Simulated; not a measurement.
KNbO3:
```xyz
5
Lattice="2.8289 1.6333 2.3164 -2.8289 1.6333 2.3164 0.0000 -3.2665 2.3164" Properties=species:S:1:pos:R:3 pbc="T T T"
K      0.0000     0.0000     6.8500
Nb     0.0000     0.0000     3.4491
O      1.4103     0.8142     4.4276
O     -1.4103     0.8142     4.4276
O      0.0000    -1.6285     4.4276
```

x, y and z are the axes in which the lattice vectors are written.

Q: Give the high-frequency dielectric tensor and the Born effective charge tensors of the independent atoms from DFPT, the unnamed program at the PBEsol level (PAW).

A: 
ε∞:
```
5.67  0.00  0.00
0.00  5.67  0.00
0.00  0.00  5.24
```
Z* of atom 1 (K), rows: field, columns: displacement, in e:
```
1.17  0.00  0.00
0.00  1.17  0.00
0.00  0.00  1.15
```
Z* of atom 2 (Nb), rows: field, columns: displacement, in e:
```
8.37  0.00  0.00
0.00  8.37  0.00
0.00  0.00  7.34
```
Z* of atom 3 (O), rows: field, columns: displacement, in e:
```
-4.02  -1.46  -1.89
-1.46  -2.34  -1.09
-1.76  -1.01  -2.83
```

Space group R3m. This is a known low-temperature phase of the composition, computed here at zero pressure and temperature. The cell was relaxed with PBEsol under the symmetry of its start; whether a distortion lowers the energy is not shown. No spin polarisation was allowed. Scalar-relativistic: spin–orbit coupling is off unless named, which matters more the heavier the elements.

Potentials: the later of the program's two PAW sets.
